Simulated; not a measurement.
MgS:
```xyz
2
Lattice="0.0000 2.6149 2.6149 2.6149 0.0000 2.6149 2.6149 2.6149 0.0000" Properties=species:S:1:pos:R:3 pbc="T T T"
Mg     2.6149     2.6149     2.6149
S      0.0000     0.0000     0.0000
```

Relaxed with PBE. Special points in fractions of this cell's reciprocal vectors: Γ (0.000, 0.000, 0.000); X (0.500, 0.000, 0.500); U (0.625, 0.250, 0.625); K (0.375, 0.375, 0.750); L (0.500, 0.500, 0.500); W (0.500, 0.250, 0.750).

**Question.** List the band energies nearest the valence-band maximum at these points for the unnamed program at the PBE level (PAW).

**Answer.** In eV from the valence-band maximum; about four levels below and three above (degenerate sets whole), none deeper than 8.9 eV; points with the same levels are listed once.

| k | below | above |
|---|---|---|
| Γ | 0.00 0.00 0.00 | 3.60 7.93 7.93 7.93 |
| X | -4.10 -1.64 -1.64 | 2.76 4.43 11.86 |
| U | -3.61 -3.12 -1.33 | 3.89 6.67 9.60 |
| L | -4.74 -0.57 -0.57 | 4.53 6.88 6.88 |
| W | -3.15 -3.15 -2.31 | 5.19 7.91 7.91 |

Space group Fm-3m (rock salt). The cell was relaxed with PBE under the symmetry of its start; phonons on a q-mesh show no instability. The volume moved by -28 % from the start of the relaxation.

Potentials: the later of the program's two PAW sets.
